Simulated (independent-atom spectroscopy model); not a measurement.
Calculated for a thin film: kinematic factor at the mean atomic weight, Rutherford cross section in the laboratory frame with L'Ecuyer screening, area = atoms × cross section. Energy loss, isotope splitting and nuclear resonances are left out, resolution is ideal, and atoms about as light as the ion give no peak. Conditions: 2 MeV ⁷Li ions, scattering angle 120°.

**Question.** Which composition gives this spectrum?

```tsv
energy (keV)	relative intensity
481	10.1
621	4.6
1025	16.3
1707	100.0
```

In this model the signal per atom, relative to the largest, is 0.0168 for the peak at 481, 0.0230 for the peak at 621, 0.0813 for the peak at 1025, 1.00 for the peak at 1707.

A. CsS₂O₆F₂
B. CsSO₃F
C. CsSO₂F
D. Cs₂S₂O₁₂F₃

**Answer.** A. Assignments: 481 O, 621 F, 1025 S, 1707 Cs. Intensity over signal per atom gives O 10.1/0.0168 ≈ 600, F 4.6/0.0230 ≈ 200, S 16.3/0.0813 ≈ 200, Cs 100.0/1.00 ≈ 100, in the ratio 6 : 2 : 2 : 1.
